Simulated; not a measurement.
An input:

Input:
```yaml
crystal:
  lattice:
    - [1.4344148573, 0.828159804, 2.454994]
    - [-1.4344148573, 0.828159804, 2.454994]
    - [0.0, -1.656319608, 2.454994]
  atoms:
    - { symbol: Ni, position: [0.7624, 0.7624, 0.7624], spin: 2.0 }
    - { symbol: O, position: [0.2376, 0.2376, 0.2376], spin: 0.0 }
kpoints:
  mp_grid: { grid: [10, 10, 10] }
hamiltonian:
  xc: r2scan
  pseudopotentials: { kind: paw }
magnetization: { spin_polarized: true }
scf:
  occupations: { method: gaussian, width: 0.05 }
relax:
  f_tol: 0.02
  max_steps: 150
  cell: {}
output: { eigenvalues: true, populations: true }
```

Task: How many symmetry operations and irreducible k-points will the run report?

Result: 6 operations, 116 of 1000 k-points.

Task: With a cutoff of 500 eV, how many plane waves at Γ?

Result: 441.

It took very roughly 2.4 core-minutes on shared server cores.

The starting cell is a hypothetical, polar distortion of NiO (α-GeTe type, space group R3m). The r²SCAN relaxation, run ferromagnetic, brings it to rock salt (Fm-3m) within a small tolerance. The runs shown start from the moments given; the last run of the workflow is antiferromagnetic, chosen from 3 collinear starts compared on coarse meshes (ties went to the first, and starts can fall back to one state), not a proven ground state. Textbook magnetic order: antiferromagnetic. No Hubbard U is applied.

Potentials: the later of the program's two PAW sets.

The program is a plane-wave DFT code.
